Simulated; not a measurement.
Input file for the program:

Input:
```yaml
crystal:
  lattice:
    - [1.5903735637, 0.0, 0.0]
    - [0.0, 2.862394876, 0.0]
    - [0.0, 0.0, 28.0]
  periodic: [true, true, false]
  atoms:
    - { symbol: B, position: [0.0, 0.0, 0.4838204985] }
    - { symbol: B, position: [0.5, 0.5, 0.5161795015] }
kpoints:
  mp_grid: { grid: [36, 20, 1] }
hamiltonian:
  xc: r2scan
  dispersion: d4
  pseudopotentials: { kind: paw }
scf:
  occupations: { method: gaussian, width: 0.05 }
relax:
  f_tol: 0.005
  max_steps: 150
output:
  eigenvalues: true
  stress: true
  write_potential: true
  volumetric_format: []
```

Output (shortened):

```
WARN output.stress: scf.convergence.dr2_threshold = 2.5e-8 eV (the default of a walk held to its f_tol) is looser than the 2e-10 eV advised for a printed …
Pseudopotential: B, paw, valence charge 3
Functional definition: r2SCAN
Crystal: 2 atoms, lattice volume = 127.464 Å³
Basis set: ecut = 500 eV, 3141 PW (Γ), exchange–correlation on 48×96×864 points (64 copies of the dense FFT grid, shifted against one another)
Bands: 7, of which v1, the nominal top of the filled ones, is band 3 counted from 1 (2 counted from 0)
Symmetry: 8 space group operations
Space group: Pmmn (ITA 59), of the structure as read, at distance tolerance 5.0e-5 Å
k-points: 209 of 720
SCF 1 converged in 6 iterations: F = -312.139326 eV  dr2 = 5.74e-9
relax step   1: F+E_penalty+E_count = -312.13932576 eV  Δ(F+E_penalty+E_count) = +0.000e0 eV  max|allowed force component| = 5.191e-2 eV/Å  Δτ_max = 0.0000 Å  (6 SCF iters, dr2 threshold 6.25e-7 eV, accepted)
Crystal: 2 atoms, lattice volume = 127.464 Å³
SCF 2 converged in 3 iterations: F = -312.139467 eV  dr2 = 5.13e-8
relax step   2: F+E_penalty+E_count = -312.13946673 eV  Δ(F+E_penalty+E_count) = -1.410e-4 eV  max|allowed force component| = 4.328e-2 eV/Å  Δτ_max = 0.0015 Å  (3 SCF iters, dr2 threshold 1.68e-7 eV, accepted)
Crystal: 2 atoms, lattice volume = 127.464 Å³
SCF 3 converged in 4 iterations: F = -312.139496 eV  dr2 = 3.41e-8
relax step   3: F+E_penalty+E_count = -312.13949614 eV  Δ(F+E_penalty+E_count) = -2.941e-5 eV  max|allowed force component| = 2.795e-2 eV/Å  Δτ_max = 0.0074 Å  (4 SCF iters, dr2 threshold 1.17e-7 eV, accepted)
Crystal: 2 atoms, lattice volume = 127.464 Å³
SCF 4 converged in 3 iterations: F = -312.139607 eV  dr2 = 1.41e-7
relax step   4: F+E_penalty+E_count = -312.13960694 eV  Δ(F+E_penalty+E_count) = -1.108e-4 eV  max|allowed force component| = 1.511e-2 eV/Å  Δτ_max = 0.0024 Å  (3 SCF iters, dr2 threshold 3.26e-7 eV, accepted)
Crystal: 2 atoms, lattice volume = 127.464 Å³
SCF 5 converged in 4 iterations: F = -312.139597 eV  dr2 = 1.88e-9
relax step   5: F+E_penalty+E_count = -312.13959666 eV  Δ(F+E_penalty+E_count) = +1.029e-5 eV  max|allowed force component| = 2.036e-2 eV/Å  Δτ_max = 0.0030 Å  (4 SCF iters, rejected (line search))
Crystal: 2 atoms, lattice volume = 127.464 Å³
SCF 6 converged in 4 iterations: F = -312.139607 eV  dr2 = 1.72e-9
relax step   6: F+E_penalty+E_count = -312.13960697 eV  Δ(F+E_penalty+E_count) = -3.021e-8 eV  max|allowed force component| = 1.499e-2 eV/Å  Δτ_max = 0.0000 Å  (4 SCF iters, accepted)
Crystal: 2 atoms, lattice volume = 127.464 Å³
SCF 7 converged in 4 iterations: F = -312.139597 eV  dr2 = 1.39e-9
relax step   7: F+E_penalty+E_count = -312.13959747 eV  Δ(F+E_penalty+E_count) = +9.502e-6 eV  max|allowed force component| = 2.011e-2 eV/Å  Δτ_max = 0.0030 Å  (4 SCF iters, rejected (line search))
Crystal: 2 atoms, lattice volume = 127.464 Å³
SCF 8 converged in 3 iterations: F = -312.139629 eV  dr2 = 3.03e-8
relax step   8: F+E_penalty+E_count = -312.13962860 eV  Δ(F+E_penalty+E_count) = -2.162e-5 eV  max|allowed force component| = 1.172e-3 eV/Å  Δτ_max = 0.0015 Å  (3 SCF iters, dr2 threshold 6.57e-8 eV, accepted)
Crystal: 2 atoms, lattice volume = 127.464 Å³
SCF 9 converged in 2 iterations: F = -312.139629 eV  dr2 = 1.80e-9
relax step   9: F+E_penalty+E_count = -312.13962860 eV  Δ(F+E_penalty+E_count) = -4.752e-9 eV  max|allowed force component| = 1.140e-3 eV/Å  Δτ_max = 0.0000 Å  (2 SCF iters, accepted)
Crystal: 2 atoms, lattice volume = 127.464 Å³
SCF 10 converged in 2 iterations: F = -312.139629 eV  dr2 = 1.30e-10
WARN: The output density's exchange-correlation potential varies sharply where the density is thin …
SCF converged after 2 iterations
Stability not checked: this state was not tested for a lower state beside it, because too few of the mixer's solves of this state at the end of the SCF gave a …
Free energy (F): -312.139629 eV
Harris-Foulkes:  -312.139629 eV  (|F-HF|=6.50e-10)
Internal energy: -312.138964 eV  (E = F + TS)
E sigma→0 (E₀):  -312.139296 eV
Entropy (-TS):   -0.000664 eV (-0.332 meV/atom)
Fermi energy:    -5.503451 eV
--- Per-component energies (eV) ---
  E_band       = -77.095566
  E_kinetic    = 97.680623
  E_local      = -4500.267431  (includes V_loc(G=0)·N_el)
  E_nonlocal   = 23.187156
  E_hartree    = 2192.858879
  E_xc         = -62.148428
  E_vxc        = -81.825805  (∫ρ·V_xc dr)
  E_paw        = -160.218423  (= ΣΔE_a)
  E_vpaw       = -5.689139  (= ΣTr[D̂ρ^β])
  E_aug_tail   = -0.000003  (compensation charges beyond the density's cutoff)
  E_vtau       = 4.101329  (kinetic-family band-sum trace: ∫τ·v_τ [+ j·A + Jᵃ·Aᵃ] dr)
  E_ewald      = 2096.884597
  E_disp       = -0.079049  (pairwise vdW)
  E_core_change = -0.036884  (= ΣΔE_core)
  E_smearing   = -0.000664  (= −TS)
  E_closure    =  0.000000  (closes the sum)
  Σ components = -312.139629   (vs F -312.139629, Δ=0.00e0)
--- Forces (eV/Å), atoms counted from 1 ---
  atom   1  B      0.00000000     0.00000000    -0.00114208
  atom   2  B      0.00000000     0.00000000     0.00114208
  max |Σ_I F_I| component: 0.0 eV/Å
--- 2D stress c σ (N/m, compression-positive) ---
        4.078842       0.000000       0.000000
        0.000000      -0.025641       0.000000
        0.000000       0.000000       0.000000
  P = ½ c Tr σ = 2.0266 N/m
--- Band table (eV; the first three rows and the last of 209) ---
  k-point 0: bands = ["-22.2300", "-12.8390", "-10.5692", "-6.6270", "-1.9912 (-1.9912°)", "-0.2486", "0.0173"]
  k-point 1: bands = ["-22.1933", "-12.8033", "-10.8045", "-6.6262", "-1.6858 (-1.6858°)", "-0.2021", "0.0450"]
  k-point 2: bands = ["-22.0834", "-12.6989", "-11.4234", "-6.6309", "-0.8601 (-0.8601°)", "-0.0599", "0.0966"]
  k-point 208: bands = ["-11.4484", "-11.4484", "-0.8875", "-0.8875", "3.8448", "3.8448", "4.4601"]
  ° read free of the cell's end (the report's vacuum.weakly_bound_levels)
--- Relaxed structure (9 steps of the walk, 7 accepted, 0 SCFs on fresh bases) ---
  F+E_penalty+E_count = -312.13962860 eV   max|allowed force component| = 1.140e-3 eV/Å
  cell:  # Å, volume = 127.4638 Å³
    - [1.5903735637, 0.0, 0.0]
    - [0.0, 2.862394876, 0.0]
    - [0.0, 0.0, 28.0]
  atoms:
    - { symbol: B, position: [0.0, 0.0, 0.4836434601156225] }
    - { symbol: B, position: [0.49999999999999994, 0.49999999999999994, 0.5163565398843775] }
```

Cost: very roughly 6 core-minutes on shared cores.

This run is a variant of the relaxed cell: strain -1 % along x, +0 % along y, atoms relaxed.

The layer was typed in or built on a layer type; whether it exists free-standing was not checked. The strained cell keeps its size and symmetry.

Potentials: the later of the program's two PAW sets.

The program is a plane-wave DFT code.
